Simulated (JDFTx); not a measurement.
Ga2Cu(001) slab cut from bulk Ga2Cu (space group P4/mmm, indices of the conventional cell, lattice of the Materials Project entry mp-11359, not re-optimised): 4 atoms in 4 planes, a 1x1 cell of 7.84 Å² (|a| = 2.799, |b| = 2.799 Å), 5.8 Å between the outermost planes, Cu outermost, slab composition Ga2Cu2, cell height 21.8 Å, 8×8×1 k mesh, Fermi smearing 0.01 Ha, no spin polarisation. Whether this polymorph is the ambient one wasn't checked.

All numbers are PBE, GBRV ultrasoft potentials, plane waves to 20/100 Ha results from JDFTx (a modified build), not measurements. Vacuum. The outer atoms relax from bulk positions, keeping the cell's symmetry; the lattice is not PBE's own optimum in this code, and that strain can shift the moves by a few hundredths of an ångström. Input:

```
lattice \
  5.2901749023 0.0000000000 0.0000000000 \
  0.0000000000 5.2901749023 0.0000000000 \
  0.0000000000 0.0000000000 41.1960295168
coords-type Lattice
ion Cu 0.0000000000 0.0000000000 -0.1331041280 1
ion Cu 0.0000000000 0.0000000000 0.1331041280 1
ion Ga 0.5000000000 0.5000000000 -0.0574157970 0
ion Ga 0.5000000000 0.5000000000 0.0574157970 0
ion-species pseudo/cu_pbe_v1.2.upf
ion-species pseudo/ga_pbe_v1.4.upf
elec-cutoff 20 100
elec-ex-corr gga-PBE
coulomb-interaction Slab 001
coulomb-truncation-embed 0 0 0
kpoint-folding 8 8 1
elec-smearing Fermi 0.01
lcao-params 10
elec-n-bands 50
electronic-scf nIterations 100 energyDiffThreshold 1e-07
ionic-minimize nIterations 10 energyDiffThreshold 1e-5 knormThreshold 4e-4
dump-name vac.$VAR
dump End State Ecomponents EigStats BandEigs Forces ElecDensity IonicPositions Fillings Kpoints Dtot
```

**Question.** How far do the free atoms of the upper face move along the normal, and how much energy is released?

**Answer.** Cu (atom 2) -0.09 Å (positive: outward). The free energy falls by 0.022 eV per cell, 23 mJ/m².
